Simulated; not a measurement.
BC$_{2}$:
```
BC2
1.0
    3.75176     0.00000     0.00000
    0.00000     3.75176     0.00000
    0.00000     0.00000    29.00000
B C
2 4
Direct
  0.00000   0.00000   0.50000
  0.50000   0.50000   0.50000
  0.12365   0.62365   0.52671
  0.87635   0.37635   0.52671
  0.62365   0.87635   0.47329
  0.37635   0.12365   0.47329
```
Free-standing layer in the xy plane with vacuum along z and no interaction between images.

Relaxed with PBE. Special points in fractions of this cell's reciprocal vectors: M (0.500, 0.500, 0.000); Γ (0.000, 0.000, 0.000); X (0.000, 0.500, 0.000).

List the band energies nearest the Fermi level at these points for plane-wave PAW PBE.

In eV from the Fermi level; about four levels below and three above (degenerate sets whole), none deeper than 8.9 eV; points with the same levels are listed once.

```csv
k,below,above
M,-4.72 -4.72 -0.42 -0.42,1.31 1.31 3.93 3.93
Γ,-2.95 -2.95 -1.59 -0.64 -0.45,3.16 3.16 5.85
X,-2.86 -2.86 -2.26 -2.26,0.04 0.04 3.50 3.50
```

Space group P-42_1m (buckled pentagonal (penta-graphene)-type). The layer was typed in or built on a layer type; whether it exists free-standing was not checked. The PBE relaxation kept the symmetry of its start. At this level this buckled layer is dynamically unstable (an imaginary phonon at Γ).

Potentials: the later of the program's two PAW sets.
